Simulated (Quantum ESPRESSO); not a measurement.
BaAl₂O₄, space group P6₃22 (No. 182):

```yaml
crystal:
  lattice:
    - [5.20974, 0.00000, 0.00000]
    - [-2.60487, 4.51177, 0.00000]
    - [0.00000, 0.00000, 8.91852]
  atoms:
    - { symbol: Ba, position: [0.00000, 0.00000, 0.25000] }
    - { symbol: Ba, position: [0.00000, 0.00000, 0.75000] }
    - { symbol: Al, position: [0.66667, 0.33333, 0.55444] }
    - { symbol: Al, position: [0.33333, 0.66667, 0.05444] }
    - { symbol: Al, position: [0.66667, 0.33333, 0.94556] }
    - { symbol: Al, position: [0.33333, 0.66667, 0.44556] }
    - { symbol: O, position: [0.35536, 0.00000, 0.50000] }
    - { symbol: O, position: [0.35536, 0.35536, 0.00000] }
    - { symbol: O, position: [0.00000, 0.35536, 0.50000] }
    - { symbol: O, position: [0.64464, 0.00000, 0.00000] }
    - { symbol: O, position: [0.64464, 0.64464, 0.50000] }
    - { symbol: O, position: [0.00000, 0.64464, 0.00000] }
    - { symbol: O, position: [0.66667, 0.33333, 0.75000] }
    - { symbol: O, position: [0.33333, 0.66667, 0.25000] }
```
Geometry: a computed entry of the Materials Project; it was not checked against measured cells. It is BaAl2O4 in P6₃22; whether this form has been observed was not checked. Stability against distortions was not tested. Forces on the atoms reach 0.31 eV/Å at this level.

```csv
site,Wyckoff letter,site symmetry
Ba,b,32
Al,f,3
O1,g,2
O2,c,32
```

Cores are frozen. Against all-electron runs on small test molecules, this scheme's |Vzz| missed by −7 % on Al, −2 to +6 % on O. Ba had no test against all-electron runs. Spin–orbit coupling is left out, a limit on Ba.

Question: Where does symmetry force the field gradient to vanish or to be axial, and what does PBE PAW (JTH datasets; density from pw.x of a modified build of Quantum ESPRESSO, gradients reconstructed from it by a script) give?

Answer: 
| site | by symmetry | Vzz (a.u.) | η_Q |
|---|---|---|---|
| Ba | axial, η = 0 (an axis of order 3 or more) | -1.268 | 0.00 |
| Al | axial, η = 0 (an axis of order 3 or more) | 0.076 | 0.00 |
| O1 | η is free | 0.264 | 0.17 |
| O2 | axial, η = 0 (an axis of order 3 or more) | 0.238 | 0.00 |
